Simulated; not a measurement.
NaCNO:
```cif
data_C3N3Na3O3
_chemical_formula_sum 'Na3 C3 N3 O3'
_space_group_name_H-M_alt 'R3m :H'
_space_group_IT_number 160
_space_group_name_Hall 'R 3 -2"'
_cell_length_a 3.57993
_cell_length_b 3.57993
_cell_length_c 15.05942
_cell_angle_alpha 90.000
_cell_angle_beta 90.000
_cell_angle_gamma 120.000
loop_
_atom_site_label
_atom_site_type_symbol
_atom_site_symmetry_multiplicity
_atom_site_Wyckoff_symbol
_atom_site_fract_x
_atom_site_fract_y
_atom_site_fract_z
_atom_site_occupancy
Na1 Na 3 a 0.00000 0.00000 0.50481 1
C1 C 3 a 0.00000 0.00000 0.00095 1
N1 N 3 a 0.00000 0.00000 0.92242 1
O1 O 3 a 0.00000 0.00000 0.08184 1
```
(The calculation used a cell of 4 atoms; values per cell refer to that cell.)

Relaxed at zero pressure with r²SCAN in a plane-wave PAW code.

**Question.** The volume is lowered by 6 % and shape and atoms relax at that volume. What pressure results, and how do the axes share the change?

**Answer.** 2.0 GPa; a -2.9 %, b -2.9 %, c -0.2 %; the energy rises by 5 meV/atom.

**Question.** The gap sampled on the k-mesh is 4.99 eV before. And after?

**Answer.** 5.07 eV.

**Question.** Give the new structure.

**Answer.** 
Space group R3m, hexagonal axes (No. 160); a = b = 3.4752 Å, c = 15.0223 Å, α = β = 90.00°, γ = 120.00°

| atom | site | symmetry | x | y | z |
|---|---|---|---|---|---|
| Na | 3a | 3m | 0.0000 | 0.0000 | 0.5038 |
| C | 3a | 3m | 0.0000 | 0.0000 | 0.0012 |
| N | 3a | 3m | 0.0000 | 0.0000 | 0.9227 |
| O | 3a | 3m | 0.0000 | 0.0000 | 0.0823 |

The phase is kept; no other phase was compared at this pressure.

The workflow started from a Materials Project entry (that database holds measured and hypothetical structures alike); the Crystallography Open Database files this formula in space group No. 160, but the cells were not matched. Whether it is the stable phase at ambient conditions was not checked. The r²SCAN relaxation kept the symmetry of its start; its stability against distortions is not shown here.

Potentials: the later of the program's two PAW sets.
